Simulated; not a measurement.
In DFT-LDA with PAW potentials, Ti in the bcc (W type) structure (Im-3m) relaxes to a = 3.165 Å.

Electronic character: metallic (no gap).

An equation-of-state fit gives a bulk modulus of 119 GPa. The relaxed-ion elastic constants in GPa are C11 = 108, C12 = 126, C44 = 32.5.

This is a known high-temperature phase of the composition, computed here at zero pressure and temperature. Symmetry was held in the LDA relaxation. At this level the phase is mechanically unstable. No spin polarisation was allowed. As this level gives no gap, shear constants depend on the k-mesh and smearing (Fermi–Dirac, 0.1 eV here). On the denser mesh and wider smearing of the elastic run this cell carries a stress of 0.4 GPa.

Potentials: the earlier of the program's two PAW sets. The files were generated under PBE; for other functionals the program regenerates the frozen cores, and for LDA and PBEsol the local potential too.
